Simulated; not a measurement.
Relaxed-ion elastic tensor of W$_{3}$N in space group Fm-3m (No. 225; N on 4a, W on 4b, W on 8c) in GPa (Voigt order), DFT-PBEsol with PAW potentials; density 16.80 g/cm³, 13.97 Å³ per atom.

```
 218   282   282   0.0   0.0   0.0
 282   218   282   0.0   0.0   0.0
 282   282   218   0.0   0.0   0.0
 0.0   0.0   0.0  -113   0.0   0.0
 0.0   0.0   0.0   0.0  -113   0.0
 0.0   0.0   0.0   0.0   0.0  -113
```

Q: Is the crystal mechanically stable?

A: No: the smallest eigenvalue of C is -113 GPa.

The cell is a constructed one: a structure type filled with these elements; neither database checked (COD, Materials Project) lists it. Whether it is the stable phase at ambient conditions was not checked. Symmetry was held in the PBEsol relaxation. At this level the phase is dynamically unstable (imaginary phonons). The run is not spin-polarised. As this level gives no gap, shear constants depend on the k-mesh and smearing (Fermi–Dirac, 0.1 eV here). Spin–orbit coupling is left out wherever it is not named.

Potentials: the earlier of the program's two PAW sets. The files were generated under PBE; for other functionals the program regenerates the frozen cores, and for LDA and PBEsol the local potential too.
